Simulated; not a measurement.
I:
```xyz
4
Lattice="3.7528 -2.1967 0.0000 3.7528 2.1967 0.0000 0.0000 0.0000 9.6241" Properties=species:S:1:pos:R:3 pbc="T T T"
I      3.7528    -1.4342     1.1814
I      3.7528     1.4342     8.4426
I      3.7528     0.7625     3.6306
I      3.7528    -0.7625     5.9935
```

Relaxed with PBEsol. Special points in fractions of this cell's reciprocal vectors: Γ (0.000, 0.000, 0.000); Y (0.500, 0.500, 0.000); F0 (0.336, 0.664, 0.000); Δ0 (-0.336, 0.336, 0.000); Z (0.000, 0.000, 0.500); B0 (-0.336, 0.336, 0.500); G0 (0.336, 0.664, 0.500); T (0.500, 0.500, 0.500); S (0.000, 0.500, 0.000); R (0.000, 0.500, 0.500).

Problem. List the band energies nearest the valence-band maximum at these points for the unnamed program at the PBEsol level (PAW).

Solution. In eV from the valence-band maximum; about four levels below and three above (degenerate sets whole), none deeper than 8.9 eV; points with the same levels are listed once.

| k | below | above |
|---|---|---|
| Γ | -1.03 -0.89 -0.53 0.00 | 1.09 1.93 4.58 |
| Y | -1.80 -1.66 -1.12 -0.50 | 0.91 1.66 4.44 |
| F0 | -1.98 -1.23 -1.18 -0.50 | 1.71 1.82 6.26 |
| Z | -0.79 -0.79 -0.20 -0.20 | 1.17 1.17 5.32 5.32 |
| B0 | -1.07 -1.07 -0.61 -0.61 | 1.49 1.49 6.46 6.46 |
| T | -1.30 -1.30 -1.11 -1.11 | 0.98 0.98 5.47 5.47 |
| S | -1.72 -1.72 -0.93 -0.93 | 2.22 2.22 4.96 4.96 |
| R | -1.09 -1.09 -0.01 -0.01 | 1.16 1.16 5.43 5.43 |

Space group Cmce (molecular I2 type). Symmetry was held in the PBEsol relaxation. A crystal of weakly bound units computed without a dispersion correction: the cell and the soft elastic constants depend strongly on that. Scalar-relativistic: spin–orbit coupling is off unless named, which matters more the heavier the elements.

Potentials: the earlier of the program's two PAW sets. The files were generated under PBE; for other functionals the program regenerates the frozen cores, and for LDA and PBEsol the local potential too.
